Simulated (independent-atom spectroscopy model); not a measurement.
# X-ray reflectivity of VO₂ / Rh / TiN / SrTiO₃

Simulated: specular X-ray reflectivity by Parratt recursion with Névot-Croce roughness and Henke factors; no beam divergence or background; θ is the grazing angle of incidence, not 2θ. Photon energy 17479.3 eV; layers from the top.

```
 layer  density (g/cm³)  thickness (nm)  roughness of its top (nm)
   VO₂             3.97            4.25                       0.66
    Rh            10.92            47.9                       0.15
   TiN             4.59            3.22                       0.75
SrTiO₃             5.12       substrate                       0.95
```

| θ (°) | log₁₀ R |
| --- | --- |
| 0.06 | -0.01 |
| 0.07 | -0.01 |
| 0.08 | -0.01 |
| 0.09 | -0.01 |
| 0.1 | -0.01 |
| 0.11 | -0.01 |
| 0.12 | -0.01 |
| 0.13 | -0.02 |
| 0.14 | -0.02 |
| 0.15 | -0.02 |
| 0.16 | -0.03 |
| 0.17 | -0.03 |
| 0.18 | -0.04 |
| 0.19 | -0.06 |
| 0.2 | -0.12 |
| 0.21 | -0.60 |
| 0.22 | -1.52 |
| 0.23 | -0.93 |
| 0.24 | -2.56 |
| 0.25 | -1.29 |
| 0.26 | -1.95 |
| 0.27 | -2.11 |
| 0.28 | -1.66 |
| 0.29 | -2.32 |
| 0.3 | -2.54 |
| 0.31 | -1.88 |
| 0.32 | -2.20 |
| 0.33 | -3.40 |
| 0.34 | -2.10 |
| 0.35 | -2.09 |
| 0.36 | -2.99 |
| 0.37 | -2.46 |
| 0.38 | -2.12 |
| 0.39 | -2.46 |
| 0.4 | -2.99 |
| 0.41 | -2.32 |
| 0.42 | -2.30 |
| 0.43 | -2.85 |
| 0.44 | -2.75 |
| 0.45 | -2.39 |

The reflectivity stays below one half from 0.21° on. Away from its ends the grid shows 8 minima deeper than 0.02 in log₁₀ R, and log₁₀ R is -2.4 at 0.45°. Above the critical angle this step would barely resolve the fastest fringes.
